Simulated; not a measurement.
**Two-dimensional strain map in CdPd**

These are results of DFT PBEsol, scalar-relativistic, plane waves, PAW, not measurements. Settings: plane waves to 420 eV, k-mesh 16×16×14 (Γ-centred), Gaussian smearing 0.15 eV. No spin polarisation. Energies are free energies at this smearing, counted from the undisturbed cell; pressure is positive in compression.

Reference structure (as given, not relaxed at this level; it stands at -1.3 GPa, and it needn't be the usual structure):

```yaml
crystal:
  lattice:
    - [3.02760, 0.00000, 0.00000]
    - [0.00000, 3.02760, 0.00000]
    - [0.00000, 0.00000, 3.63100]
  atoms:
    - { symbol: Cd, position: [0.00000, 0.00000, 0.00000] }
    - { symbol: Pd, position: [0.50000, 0.50000, 0.50000] }
```

The cell is strained by p along both x and y and by q along z, fractional coordinates fixed. Points are written (p, q).

Energy above the undisturbed cell in meV/atom (a dash: not computed):

```csv
p \ q,-0.080,-0.040,0.000,0.040,0.080
-0.080,537.0,345.1,?,130.3,89.1
-0.040,207.9,?,38.5,12.5,16.9
0.000,50.3,10.0,0.0,15.8,53.6
0.040,?,20.9,51.8,99.3,161.1
0.080,50.5,?,161.3,233.1,313.0
```

(1) Fill in the withheld energies.

## Answers

(1) (-0.080, 0.000): 212.7; (-0.040, -0.040): 101.2; (0.040, -0.080): 10.4; (0.080, -0.040): 99.7.

Run times: 25 of the runs behind this (PBEsol single point; inputs of 2 atoms) needed 10 to 17 s of wall time each (median 15 s), on one thread of Arm Neoverse V1. Launch command: `dft run input.yaml --threads 1 --pin off --max-ram 2560MiB --backend cpu --events-out ev --progress --plain --runs-dir out`. The hosts were shared, so the times are rough. The program was a development build.
